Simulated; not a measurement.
Each is relaxed and computed with r²SCAN in a plane-wave PAW code. Which is the only metal?
(A) SiC, 6H polytype
(B) PtC, zinc blende
(C) CaC2, C2/c (Ca on 4e, C on 8f)
(D) ZnSe, zinc blende

B, PtC, zinc blende. PtC: metal; SiC: gap 2.39 eV (indirect); CaC2: gap 2.31 eV (indirect); ZnSe: gap 1.87 eV (direct). Typed or built starts, not in the databases checked: PtC, zinc blende. Standing as an ambient phase not checked: CaC2, C2/c (Ca on 4e, C on 8f). All cells were relaxed under the symmetry of their starts (and spin orders); stability against distortions was not tested throughout. Rows with no word on spin ran without spin polarisation. Scalar-relativistic: spin–orbit coupling is off unless named, which matters more the heavier the elements.

Potentials: the later of the program's two PAW sets.
